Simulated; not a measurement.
**Question.** Name crystals whose computed values (PBE (plane waves, PAW)) fall in these windows: B₀ by P(V) fit (GPa) 150 to 190; Θ_D (K) 360 to 470.

**Answer.** 

```json
[
 {"crystal": "TiCo, CsCl type", "B₀ by P(V) fit (GPa)": "163", "Θ_D (K)": "435"},
 {"crystal": "CeO2, fluorite", "B₀ by P(V) fit (GPa)": "174", "Θ_D (K)": "442"},
 {"crystal": "FeO, rock salt", "B₀ by P(V) fit (GPa)": "185", "Θ_D (K)": "410"},
 {"crystal": "BaHfO3, cubic perovskite", "B₀ by P(V) fit (GPa)": "155", "Θ_D (K)": "468"}
]
```
Others may fit too.

Spin orders computed, not proven ground states: TiCo, CsCl type ferromagnetic (real TiCo is paramagnetic); FeO, rock salt ferromagnetic (real FeO orders antiferromagnetically at low temperature). CeO2, fluorite, has an empty 4f shell and no moments. All cells were relaxed under the symmetry of their starts (and spin orders); stability against distortions was not tested throughout. Rows with no word on spin ran without spin polarisation. No Hubbard U is applied. Spin–orbit coupling is left out wherever it is not named.

Potentials: the later of the program's two PAW sets.
